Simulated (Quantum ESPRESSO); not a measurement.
Quadrupole interaction in K$_{2}$CO$_{3}$ (changed cell)

```xyz
12
Lattice="5.6847 0.0000 0.0000 -2.8424 4.9231 0.0000 0.0000 0.0000 6.9522" Properties=species:S:1:pos:R:3 pbc="T T T"
K      2.8424     1.6410     5.2141
K      0.0000     3.2821     1.7380
K      0.0000     0.0000     3.4761
K      0.0000     0.0000     0.0000
C      0.0000     3.2821     5.2141
C      2.8424     1.6410     1.7380
O      1.1230     3.9304     5.2141
O      1.7194     0.9927     1.7380
O      2.8424     2.9377     1.7380
O      0.0000     1.9854     5.2141
O     -1.1229     3.9304     5.2141
O      3.9653     0.9927     1.7380
```
The cell was made here from a computed Materials Project entry: strained by +2 % along the unique axis and by -1 % across it, atoms relaxed (PBE without dispersion, pw.x of a modified build of Quantum ESPRESSO, symmetry kept). The parent is K2CO3 in P6₃/mmc; whether this form has been observed was not checked. Stability against distortions was not tested.

Principal values are ordered |Vxx| ≤ |Vyy| ≤ |Vzz|, η = (Vxx − Vyy)/Vzz, and C_Q = eQVzz/h is given by its size. Cores are frozen. Against all-electron runs on small test molecules, this scheme's |Vzz| missed by +10 % on K, +9 % on C, −2 to +6 % on O. Where η passes 0.9 the sign of Vzz means little.

Quadrupole moments taken as inputs (sizes, barn, from the tables of PySCF and pymatgen): ³⁹K 0.0585, ¹⁷O 0.0256.

Problem. What do the calculations give at each independent site (field gradients by the PAW reconstruction of the field gradient on a scalar-relativistic PBE ground state (Quantum ESPRESSO, JTH datasets), 22.5 Ha, k-mesh 5×5×4 through Γ)?

Solution. 
| site | site symmetry | Vzz (10²¹ V/m²) | η_Q | ∣C_Q∣ (MHz) |
|---|---|---|---|---|
| K1 (atoms 1, 2) | -6m2 | 4.88 | 0.00 | 6.91 (³⁹K) |
| K2 (atoms 3, 4) | -3m | -1.10 | 0.00 | 1.56 (³⁹K) |
| C (atoms 5, 6) | -6m2 | 3.61 | 0.00 | – |
| O (atoms 7, 8, 9, 10, 11, 12) | mm2 | -11.78 | 0.96 | 7.29 (¹⁷O) |
